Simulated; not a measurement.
**CmF3 in the ReO3-type structure**

Method: PBE, scalar-relativistic; collinear spin; PAW, 420 eV, 6×6×3 k-mesh, Gaussian smearing of 0.05 eV. The datasets are the program's generated set soft_2.

```
CELL_PARAMETERS angstrom
4.58705 0.00000 4.58705
0.00000 4.58705 4.58705
0.00000 0.00000 9.17409
ATOMIC_POSITIONS crystal
Cm 0.00000 0.00000 0.00000
F 0.50000 0.00000 0.75000
F 0.00000 0.00000 0.25000
F 0.00000 0.50000 0.75000
Cm 0.00000 0.00000 0.50000
F 0.50000 0.00000 0.25000
F 0.00000 0.00000 0.75000
F 0.00000 0.50000 0.25000
```

This is a trial structure made by placing the elements on a prototype's sites, so it needn't be the stable form. The ideal cubic cell shuts out tilts of the octahedra, which such structures often take.

Magnetic state: antiferromagnetic, site spin moments Cm 6.32, -6.32 μB.

The run above is the reference. The same cell was run again with other input settings; several of them aren't fit for production, so the rows show the settings' effect and aren't properties of the material.

| keys changed | outcome | ΔE (meV/atom) | P (GPa) | gap on the mesh (eV) | cell moment (μB) | largest force component (eV/Å) | SCF iterations | rough core-seconds | new warnings |
| --- | --- | --- | --- | --- | --- | --- | --- | --- | --- |
| none (reference) | converged | 0.0 | 0.0 | 3.32 | 0.00 | 0.000 | – | – | – |
| scf.occupations.method: "gaussian" → "fermi_dirac"; scf.occupations.width: 0.05 → 0.3; scf.eigensolver.kind: "davidson" | converged | 5.2 | 0.0 | 3.31 | 0.00 | 0.000 | 12 | 40 | – |
| basis.ecutwfc: 420 → "40.4 Ry"; hamiltonian.hubbard: {"sites": [{"species": "Cm", "l": "f", "u_eff": 5.0}], "double_counting": "fll"} | converged | – | 0.9 | 5.91 | 0.00 | 0.000 | 11 | 50 | – |
| hamiltonian.xc: "pbe" → "lda"; scf.convergence.dr2_threshold: 1e-11 | converged | – | -4.7 | 3.03 | 0.00 | 0.000 | 14 | 28 | – |
| scf.occupations.method: "gaussian" → "cold"; scf.initial_density.chi_scale: 0.1; scf.mixing.preconditioner: "kerker_dos" | converged | 0.0 | 0.0 | 3.32 | 0.00 | 0.000 | 12 | 40 | – |
| scf.initial_density.chi_scale: 0.1 | converged | 0.0 | 0.0 | 3.32 | 0.00 | 0.000 | 11 | 26 | – |

These changes also left energy (to 0.1 meV/atom), pressure, gap, moment and forces as in the reference: scf.lower_state_search: "standard" | scf.convergence.dr2_threshold: 1e-06.

ΔE is the energy with the smearing extrapolated to zero. It is left out where the change alters the Hamiltonian or the spin treatment. The varied runs start from atomic densities (corrected by the program's trained start where that serves), with the default search for lower states unless a row changes it, while the reference went on from a saved state, so a magnet may end in another state whatever the setting.

(1) What happens with these changes: basis.ecutwfc: 420 → "350 eV"?

Answer:

(1) outcome converged, ΔE (meV/atom) 90.6, P (GPa) -0.1, gap on the mesh (eV) 3.32, cell moment (μB) 0.00, largest force component (eV/Å) 0.000, SCF iterations 11, rough core-seconds 21, new warnings cutoff below recommended.

1 further run (cut off, refused for memory, with changed atoms or starts, or in doubt) is left out.

Of the reference: Semilocal functionals without a U place occupied f levels too high and empty ones too low, so gaps that touch them come out too small. Scalar-relativistic only: spin–orbit splittings of the heavy atoms' levels are missing. The run wasn't fully tested for a lower electronic state. The program warned that the potential is rough where the density is thin (voids or gaps), so long spacings are poorly fixed. Site moments are of spin, integrated over atomic spheres.

Hardware for the timed runs behind this: 2 threads of AMD EPYC 7571. The hosts were shared with other jobs. The program was a development build.
